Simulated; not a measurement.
SiMo (CsCl type, Pm-3m) under volume change, PBEsol (plane waves, PAW), scaled uniformly.

```
V (Å³/atom)  E − E(relaxed) (meV/atom)  P (GPa)
-----------  -------------------------  -------
12.530                            93.3    26.25
12.943                            39.1    15.98
13.356                             9.3     7.40
13.769                             0.0     0.00
14.182                             8.5    -6.41
14.596                            32.3   -11.86
15.009                            68.8   -16.33
```

What does a third-order Birch–Murnaghan fit give for V₀, B₀ and B′?

V₀ = 13.77 Å³/atom, B₀ = 228 GPa, B′ = 4.3.

The cell is a constructed one: a structure type filled with these elements; neither database checked (COD, Materials Project) lists it. Whether it is the stable phase at ambient conditions was not checked. Symmetry was held in the PBEsol relaxation; whether a distortion lowers the energy is not shown. No spin polarisation was allowed.

Potentials: the earlier of the program's two PAW sets. The files were generated under PBE; for other functionals the program regenerates the frozen cores, and for LDA and PBEsol the local potential too.
